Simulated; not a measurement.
CaO:
```yaml
crystal:
  lattice:
    - [0.00000, 2.38337, 2.38337]
    - [2.38337, 0.00000, 2.38337]
    - [2.38337, 2.38337, 0.00000]
  atoms:
    - { symbol: Ca, position: [0.00000, 0.00000, 0.00000] }
    - { symbol: O, position: [0.50000, 0.50000, 0.50000] }
```

Relaxed with PBEsol. The unnamed program at the PBEsol level (PAW) gives a gap of 3.54 eV.

What gap does HSE06 give on the same cell (PAW)?

5.31 eV, 1.77 eV more. The hybrid was solved on a coarser mesh and at special points; its gap is the smallest among all of these.

```tsv
k	v1 PBEsol	c1 PBEsol	v1 HSE06	c1 HSE06
Γ	0.00	4.78	___	___
X	-0.37	3.54	-0.42	5.31
L	-1.26	7.14	___	___
W	-1.08	6.34	___	___
K	-0.81	5.11	___	___
```

Top valence (v1) and lowest conduction level (c1) in eV from each method's valence maximum (which need not be a listed point): supply the withheld HSE06 values.


- W, v1 HSE06: -1.14
- W, c1 HSE06: 8.28
- L, v1 HSE06: -1.30
- L, c1 HSE06: 9.17
- Γ, v1 HSE06: 0.00
- Γ, c1 HSE06: 6.47
- K, v1 HSE06: -0.86
- K, c1 HSE06: 6.95

Cost on shared cores: the PBEsol run (SCF on a 10×10×10 mesh, then bands and DOS) around 6 core-seconds (rough), the HSE06 run (SCF on 7×7×7, then a few points) roughly 40 core-seconds; the tasks are unlike.

Space group Fm-3m (rock salt). The PBEsol relaxation kept the symmetry of its start. The volume moved by -56 % from the start of the relaxation.

Potentials: the earlier of the program's two PAW sets. The files were generated under PBE; for other functionals the program regenerates the frozen cores, and for LDA and PBEsol the local potential too.
